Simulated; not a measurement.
## Settings compared: Sr₂MoRuO₆

input.yaml:

```yaml
crystal:
  lattice:
    - [0.0, 3.933517, 3.933517]
    - [3.933517, 0.0, 3.933517]
    - [3.933517, 3.933517, 0.0]
  atoms:
    - { symbol: Mo, position: [0.0, 0.0, 0.0] }
    - { symbol: O, position: [0.75, 0.25, 0.25] }
    - { symbol: O, position: [0.25, 0.75, 0.25] }
    - { symbol: O, position: [0.25, 0.75, 0.75] }
    - { symbol: O, position: [0.75, 0.25, 0.75] }
    - { symbol: O, position: [0.25, 0.25, 0.75] }
    - { symbol: O, position: [0.75, 0.75, 0.25] }
    - { symbol: Ru, position: [0.5, 0.5, 0.5] }
    - { symbol: Sr, position: [0.25, 0.25, 0.25] }
    - { symbol: Sr, position: [0.75, 0.75, 0.75] }
  symmetry: { tolerance: 0.0003 }
kpoints:
  mp_grid: { grid: [4, 4, 4], shift: [0, 0, 0] }
magnetization:
  spin_polarized: false
scf:
  occupations: { method: fermi_dirac }
hamiltonian:
  pseudopotentials: { kind: paw }
  xc: r2scan
basis:
  ecutwfc: 500
output:
  forces: true
  stress: true
  eigenvalues: true
  write_density: true
  write_potential: true
  elf: true
  volumetric_format: npy
```

The command:

```bash
dft run input.yaml --threads 1 --pin off --max-ram 2560MiB --backend cpu --events-out ev --progress --plain --runs-dir out
```

Origin of the cell: a known structure type with other elements, at an estimated volume, so it need not be a known compound.

The smearing width isn't typed, so it takes its default of 0.1 eV.

Output of this run (shortened):

```
SCF iter   1: F=—  HF=-21388.234288 eV  Δρ=2.48e-2  dr2=1.51e0  dr2_τ=6.64e-1  defer=6
SCF iter   2: F=—  HF=-21388.886049 eV  Δρ=7.27e-2  dr2=1.48e1  dr2_τ=1.06e0  defer=12  recentre
SCF iter   3: F=—  HF=-21388.419927 eV  Δρ=1.59e-2  dr2=5.75e-1  dr2_τ=1.45e-2  defer=12
SCF iter   4: F=—  HF=-21388.377581 eV  Δρ=4.45e-3  dr2=1.49e-2  dr2_τ=1.33e-3  defer=12
SCF iter   5: F=—  HF=-21388.381079 eV  Δρ=4.36e-3  dr2=2.58e-2  dr2_τ=2.14e-3  defer=12
[… 2 lines left out …]
SCF iter   8: F=—  HF=-21388.375999 eV  Δρ=3.19e-4  dr2=2.67e-4  dr2_τ=1.40e-5  defer=12
SCF iter   9: F=—  HF=-21388.375999 eV  Δρ=1.61e-4  dr2=6.92e-5  dr2_τ=5.53e-7  defer=12
SCF iter  10: F=—  HF=-21388.376164 eV  Δρ=3.53e-5  dr2=3.35e-6  dr2_τ=1.77e-8  defer=12
SCF iter  11: F=—  HF=-21388.376163 eV  Δρ=7.37e-6  dr2=1.65e-7  dr2_τ=2.67e-9  defer=12
SCF iter  12: F=-21388.376163 eV  HF=-21388.376163 eV  Δρ=5.96e-7  dr2=4.60e-10  dr2_τ=5.69e-11
SCF 1 converged in 12 iterations: F = -21388.376163 eV  dr2 = 4.60e-10
SCF converged after 12 iterations
Free energy (F): -21388.376163 eV
Harris-Foulkes:  -21388.376163 eV  (|F-HF|=2.62e-10)
Internal energy: -21388.284059 eV  (E = F + TS)
E sigma→0 (E₀):  -21388.330111 eV
Entropy (-TS):   -0.092105 eV (-9.210 meV/atom)
Fermi energy:    13.634806 eV
--- Per-component energies (eV) ---
  E_band       = -439.753388
  E_kinetic    = 2506.808010
  E_local      = -6065.968273  (includes V_loc(G=0)·N_el)
  E_nonlocal   = 1172.106667
  E_hartree    = 2021.510829
  E_xc         = -1132.827984
  E_vxc        = -1513.800493  (∫ρ·V_xc dr)
  E_paw        = -13086.435803  (= ΣΔE_a)
  E_vpaw       = -675.861165  (= ΣTr[D̂ρ^β])
  E_aug_tail   = 0.006236  (compensation charges beyond the density's cutoff)
  E_vtau       = 93.934651  (kinetic-family band-sum trace: ∫τ·v_τ [+ j·A + Jᵃ·Aᵃ] dr)
  E_ewald      = -6802.467863
  E_core_change = -1.015878  (= ΣΔE_core)
  E_smearing   = -0.092105  (= −TS)
  Σ components = -21388.376163   (vs F -21388.376163, Δ=0.00e0)
--- Forces (eV/Å), atoms counted from 1 ---
  atom   1  Mo    -0.000000     0.000000     0.000000
[… 4 lines left out …]
  atom   6  O     -0.000000    -0.000000    -1.544923
  atom   7  O     -0.000000     0.000000     1.544923
  atom   8  Ru     0.000000     0.000000     0.000000
  atom   9  Sr    -0.000000     0.000000    -0.000000
  atom  10  Sr    -0.000000     0.000000    -0.000000
  max |Σ_I F_I| component: 1.11e-15 eV/Å
--- Stress (GPa, compression-positive) ---
        1.412324       0.000000       0.000000
       -0.000000       1.412324      -0.000000
       -0.000000       0.000000       1.412324
  P = ⅓ Tr σ = 1.4123 GPa (14.123 kbar)
```

The same input was run again with these changes:

1. `basis.ecutwfc` 500 → "500 eV"; `scf.algorithm` default → direct_min
2. `crystal.symmetry` { tolerance: 0.0003 } → { detect: false }; `hamiltonian.dispersion` default → d4
3. `scf.occupations.method` fermi_dirac → tetrahedron; `hamiltonian.xc` r2scan → rpbe
4. `scf.n_extra_bands` default → 0; `scf.occupations` { method: fermi_dirac } → { method: fermi_dirac, width: 0.3 }; `scf.max_iter` default → 50

```csv
run,end,SCF iterations,P (GPa),max force component (eV/Å),moment (μB),ΔE(σ→0) (meV/atom)
base,converged,12,1.41,1.545,–,0
1,converged,8,1.41,1.545,–,0.00
2,converged,11,0.25,1.548,–,–
3,converged,11,9.83,1.495,–,–
4,input refused,0,–,–,–,–
```

Energies are compared only where functional, datasets, charge and starting cell are the same.

Caveats of the base run: no moments, though an odd count or open d shells may carry them; the k mesh is coarse if the cell is a metal.


The base run took 14 s on 1 thread of Arm Neoverse V1 (shared host), peak memory 0.8 GiB, from the program's own first density.
